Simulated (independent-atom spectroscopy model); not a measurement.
**Electron backscattering and penetration of Ti₂CS**

Material: Ti₂CS, density 4.648 g/cm³ (from a cell in the Crystallography Open Database). Monte Carlo simulation with 6000 electron tracks, free-atom Dirac elastic cross sections and the Joy-Luo stopping power; no straggling, secondaries or channelling.

Input settings:

```yaml
task: "sem"
elements: ["Ti", "C", "S"]
counts: [2, 1, 1]
density: 4.648   # g/cm^3
beam_energy: [5, 10, 15]   # keV
tilt: 60   # deg
```

Beam tilt 60° from the normal.

```tsv
beam (keV)	backscatter coefficient	mean exit energy / beam energy	depth holding 99 % of tracks (nm)	median deposition depth (nm)	radius holding 90 % of exits (nm)
5	0.44	0.73	170	43	110
10	0.42	0.74	530	140	360
15	0.44	0.75	1100	280	720
```

Run: 1.1 s of CPU time on 1 thread of Intel(R) Xeon(R) Processor @ 2.60GHz (shared host), peak memory 0.87 GiB.
